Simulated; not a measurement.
## Data sheet: K2PtCl4 (DFT)

K₂PtCl₄:
```
CELL_PARAMETERS angstrom
      7.03320     0.00000     0.00000
      0.00000     7.03320     0.00000
      0.00000     0.00000     4.12770
ATOMIC_POSITIONS crystal
  K  0.00000 0.50000 0.50000
  K  0.50000 0.00000 0.50000
  Pt 0.00000 0.00000 0.00000
  Cl 0.23277 0.76723 0.00000
  Cl 0.76723 0.23277 0.00000
  Cl 0.23277 0.23277 0.00000
  Cl 0.76723 0.76723 0.00000
```

Space group P4/mmm (No. 123); conventional cell a = b = 7.0332 Å, c = 4.1277 Å, α = β = γ = 90.00°.

Method: the unnamed program at the r²SCAN level (PAW). Geometry: relaxed at this level of theory. Other levels are named where they apply.

**Cell and energy**

```
Quantity                                                      Result
-----------------------------------------------------  -------------
Volume per atom                                             29.17 Å³
Density                                                   3.38 g/cm³
Formation energy from the elements (no fitted shifts)  -1.52 eV/atom
```

**Electronic structure**

```
Property                                                                         Result
------------------------------------------------  -------------------------------------
Band gap                                          2.17 eV (smallest direct gap 2.19 eV)
Valence-band maximum                                                               at X
Conduction-band minimum                                                            at M
Electron effective mass                           0.64, 0.64, 5.6 mₑ (principal values)
Electron effective mass with spin–orbit coupling  0.67, 0.67, 5.9 mₑ (principal values)
Hole effective mass                                  3.2, 5.2, 13 mₑ (principal values)
Hole effective mass with spin–orbit coupling        3.3, 4.1, 4.1 mₑ (principal values)
HSE06 gap on the r²SCAN cell                                                    3.37 eV
Gap with spin–orbit coupling                                                    1.92 eV
```

**Mechanics**

```
Item                                   Value
----------------------------------  --------
Bulk modulus (Birch–Murnaghan fit)  15.1 GPa
Pressure derivative B′                   5.4
```

**Charges**

```
Item                                   Value
-------------  -----------------------------
Bader charges  K +0.87, Pt +0.56, Cl -0.58 e
```

The workflow started from a Materials Project entry (that database holds measured and hypothetical structures alike); the Crystallography Open Database files this formula in space group No. 123, but the cells were not matched. Whether it is the stable phase at ambient conditions was not checked. The cell was relaxed with r²SCAN under the symmetry of its start; whether a distortion lowers the energy is not shown. The run is not spin-polarised. The references are the lowest solids computed at this level, not always the standard phases (solids in place of the gases). Spin–orbit coupling is left out wherever it is not named.

Potentials: the later of the program's two PAW sets.
